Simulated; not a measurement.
## Zr started on a Si site and Zr started on a Si site, 6.51 Å apart on the ideal sites in rutile SiO2, 72 atoms, charge 0

All numbers come from an electronic-structure code (PAW, plane waves, no spin–orbit coupling) at the single k point (¼, ¼, ¼) without its symmetry partners. The atoms were relaxed with PBEsol in a fixed cell; other functionals are single points on those atoms unless said otherwise. The valence top and gap of the host come from its small cell on a dense mesh, with the band extrema sought between the mesh points, lined up by the mean potential, PBEsol gap 5.35 eV, r²SCAN gap 6.36 eV.

Cell: a = 8.389 Å, b = 8.389 Å, c = 8.036 Å, α = 90.00°, β = 90.00°, γ = 90.00°.

Nearest atoms after relaxation, from the placed atom (for vacancies from the middle of the vacant sites): O at 1.91 Å, O at 1.92 Å, O at 1.99 Å, O at 1.99 Å, O at 2.06 Å, O at 2.08 Å, Si at 2.75 Å, Si at 2.75 Å.

Chemical potentials μ are those of reference phases of the elements at zero temperature by the same functional (the usual solids, diamond for C, grey Sn, and the molecules H2, N2, O2, F2, Cl2, Br2 and S8).

```
functional  E(defect) − E(host) − Σ nμ + q·E_VBM (eV)  monopole (eV)  alignment (eV)  formation energy at E_F = VBM (eV)  moment (μB)                         wall time, shared host
    PBEsol                                       2.49           0.00            0.00                                2.49  0 (no spin)  31 s on 7 threads of Neoverse-V2 (relaxation)
```

(1) Estimate the formation energy and moment that r²SCAN gives on these atoms.

r²SCAN one-electron levels near the gap (the ten most localised at most), from the host's valence top:

```csv
level (eV),spin,filling,atoms sharing it,element of the atom with most weight
0.12,both,2.00,43.3,spread
5.45,both,0.00,5.5,Zr
5.55,both,0.00,5.2,Zr
5.69,both,0.00,5.5,Zr
5.74,both,0.00,5.6,Zr
6.04,both,0.00,4.8,Zr
6.11,both,0.00,4.7,Zr
```

All elements are taken at their own reference at once; growth conditions shift these energies, within the limits that competing phases set.

The runs had no spin; a d shell or close levels can favour a state with a moment.

One k point and a cell of this size can leave errors of several tenths of an eV in such numbers.

Results:

(1) 2.00 eV at E_F = VBM, moment 0 (no spin).
